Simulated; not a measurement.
A starting guess for Tc:

```yaml
crystal:
  lattice:
    - [2.74000, 0.00000, 0.00000]
    - [-1.37000, 2.37291, 0.00000]
    - [0.00000, 0.00000, 4.39496]
  atoms:
    - { symbol: Tc, position: [0.33333, 0.66667, 0.75000] }
    - { symbol: Tc, position: [0.66667, 0.33333, 0.25000] }
```

**Question.** What pressure does r²SCAN+D4 in a plane-wave PAW code find here?

**Answer.** -3.8 GPa.

**Question.** Cell and atoms are relaxed under the start's symmetry. What changes?

**Answer.** The volume shrinks by 1.2 % and the energy changes by -2 meV/atom; space group P6_3/mmc. Structure at the end of this relaxation, on a 14×14×8 k-mesh:
```yaml
crystal:
  lattice:
    - [2.72989, 0.00000, 0.00000]
    - [-1.36495, 2.36416, 0.00000]
    - [0.00000, 0.00000, 4.37439]
  atoms:
    - { symbol: Tc, position: [0.33333, 0.66667, 0.75000] }
    - { symbol: Tc, position: [0.66667, 0.33333, 0.25000] }
```

The r²SCAN+D4 relaxation kept the symmetry of its start. The run is not spin-polarised. The pairwise dispersion correction was not fitted to metals.

Potentials: the later of the program's two PAW sets.
